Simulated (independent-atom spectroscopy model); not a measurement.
La₂Ga₅Ni₅: ion backscattering

Material: La₂Ga₅Ni₅, density 7.492 g/cm³ (from a DFT-relaxed cell). Calculated for a thin film: kinematic factor at the mean atomic weight, Rutherford cross section in the laboratory frame with L'Ecuyer screening, area = atoms × cross section. Energy loss, isotope splitting and nuclear resonances are left out, resolution is ideal, and atoms about as light as the ion give no peak.

Conditions: 2.3 MeV ⁴He ions, scattering angle 120°.

| energy (keV) | assignment | relative intensity | kinematic factor | cross section (b/sr) |
| --- | --- | --- | --- | --- |
| 1874 | Ni | 60.4 | 0.8147 | 1.35 |
| 1936 | Ga | 74.1 | 0.8416 | 1.66 |
| 2109 | La | 100.0 | 0.9172 | 5.60 |

Problem. How do the shares of the listed intensity compare with the atomic fractions?

Solution. La: 42.6 % of the intensity, 16.7 % of the atoms; Ga: 31.6 % of the intensity, 41.7 % of the atoms; Ni: 25.8 % of the intensity, 41.7 % of the atoms. The Rutherford cross section grows roughly as Z².
